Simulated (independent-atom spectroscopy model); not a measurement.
Simulated survey. Each area is atoms × Dirac-Hartree-Slater cross section × dipole angular factor (unpolarised light) × TPP-2M mean free path, with flat transmission and tabulated elemental binding energies, so there are no chemical shifts. The TPP-2M gap parameter is set to 0, which shortens the paths if the solid is an insulator. Listed are full shells bound by more than 14 eV, with kinetic energy above 150 eV and area above 1 % of the strongest (a doublet is listed only if both partners pass the cuts on binding and kinetic energy, and then whole if its stronger partner passes 1 %); Auger lines and the 2s levels of N, O and F are left out, and shallow levels are bands in real solids. Conditions: photon energy 1486.7 eV, 90° between source and analyser; density 7.296 g/cm³.

Task: Every element of the compound shows at least one peak. Which elements are present, and in what ratio?

```
binding energy (eV)  relative intensity
               14.8                 3.0
               17.0                 1.5
               22.0                 5.8
               23.1                 4.4
               24.4                 2.3
               30.3                 1.7
               31.4                35.9
               32.0                 2.1
               33.6                28.3
               36.8                 6.0
               43.8                 2.6
               45.3                 2.7
               75.6                 2.9
               89.9                23.4
               92.6                16.3
              127.7                37.9
              133.0                26.3
              155.8                22.2
              157.7                15.3
              178.6                18.8
              192.0                 9.1
              243.5                59.2
              253.5                 7.8
              255.9                40.2
              257.0                24.3
              284.0                11.2
              298.8                30.1
              310.6                15.3
              360.0                 9.5
              392.0                12.7
              423.6                29.7
              490.4                11.5
              532.0               100.0
              594.1                 9.9
              780.5                99.3
              795.7                67.3
             1063.0                34.4
             1127.5                98.9
             1137.0                13.8
             1158.6                63.6
             1293.0                 8.0
```

In this model the signal per atom, relative to the largest, is 1.00 for the peak at 780.5, 0.996 for the peak at 1127.5, 0.303 for the peak at 298.8, 0.596 for the peak at 243.5, 0.168 for the peak at 532.0.

Result: BaEuYWO₆. Assignments: 14.8 Ba 5p3/2, 17.0 Ba 5p1/2, 22.0 Eu 5p, 23.1 Y 4p3/2, 24.4 Y 4p1/2, 30.3 Ba 5s, 31.4 W 4f7/2, 32.0 Eu 5s, 33.6 W 4f5/2, 36.8 W 5p3/2, 43.8 Y 4s, 45.3 W 5p1/2, 75.6 W 5s, 89.9 Ba 4d5/2, 92.6 Ba 4d3/2, 127.7 Eu 4d5/2, 133.0 Eu 4d3/2, 155.8 Y 3d5/2, 157.7 Y 3d3/2, 178.6 Ba 4p3/2, 192.0 Ba 4p1/2, 243.5 W 4d5/2, 253.5 Ba 4s, 255.9 W 4d3/2, 257.0 Eu 4p3/2, 284.0 Eu 4p1/2, 298.8 Y 3p3/2, 310.6 Y 3p1/2, 360.0 Eu 4s, 392.0 Y 3s, 423.6 W 4p3/2, 490.4 W 4p1/2, 532.0 O 1s, 594.1 W 4s, 780.5 Ba 3d5/2, 795.7 Ba 3d3/2, 1063.0 Ba 3p3/2, 1127.5 Eu 3d5/2, 1137.0 Ba 3p1/2, 1158.6 Eu 3d3/2, 1293.0 Ba 3s. Intensity over signal per atom gives Ba 99.3/1.00 ≈ 99, Eu 98.9/0.996 ≈ 99, Y 30.1/0.303 ≈ 99, W 59.2/0.596 ≈ 99, O 100.0/0.168 ≈ 600, in the ratio 1 : 1 : 1 : 1 : 6.
